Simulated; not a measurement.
Nb$_{2}$NS$_{2}$:
```
CELL_PARAMETERS angstrom
      3.30629     0.00000     0.00000
     -1.65314     2.86333     0.00000
      0.00000     0.00000    37.00000
ATOMIC_POSITIONS crystal
  S  0.33333 0.66667 0.42584
  Nb 0.66667 0.33333 0.46919
  N  0.00000 0.00000 0.50000
  Nb 0.33333 0.66667 0.53081
  S  0.66667 0.33333 0.57416
```
Free-standing layer in the xy plane with vacuum along z and no interaction between images.

In-plane strain on the PBE-relaxed layer, atoms relaxed; the unnamed program at the PBE level (PAW). Strained cells keep their symmetry and size, so buckling under compression is not allowed; words on stability below refer to the unstrained layer.

```csv
strain x / y (%),ΔE (meV/atom),tension xx (N/m),tension yy (N/m),thickness (Å),work function (eV)
-4 / -4,49.5,-11.11,-11.11,5.69,5.26
-2 / -2,?,?,?,?,?
-1 / 0,?,?,?,?,?
0 / 0,0.0,0.00,0.00,5.49,5.44
1 / 0,1.1,1.88,0.51,5.46,5.46
2 / 2,10.9,4.35,4.35,5.39,5.54
4 / 4,42.2,8.45,8.45,5.30,5.68
```

**Question.** Some entries are withheld; supply them.

**Answer.** 
- -2 / -2, ΔE (meV/atom): 12.2
- -2 / -2, tension xx (N/m): -5.28
- -2 / -2, tension yy (N/m): -5.28
- -2 / -2, thickness (Å): 5.59
- -2 / -2, work function (eV): 5.35
- -1 / 0, ΔE (meV/atom): 1.2
- -1 / 0, tension xx (N/m): -2.04
- -1 / 0, tension yy (N/m): -0.55
- -1 / 0, thickness (Å): 5.51
- -1 / 0, work function (eV): 5.41

Space group P-3m1 (M2XT2 MXene (fcc sites)-type). The layer was typed in or built on a layer type; whether it exists free-standing was not checked. The PBE relaxation kept the symmetry of its start; whether a distortion lowers the energy is not shown. The workflow began spin-polarised and lost its moments.

Potentials: the later of the program's two PAW sets.
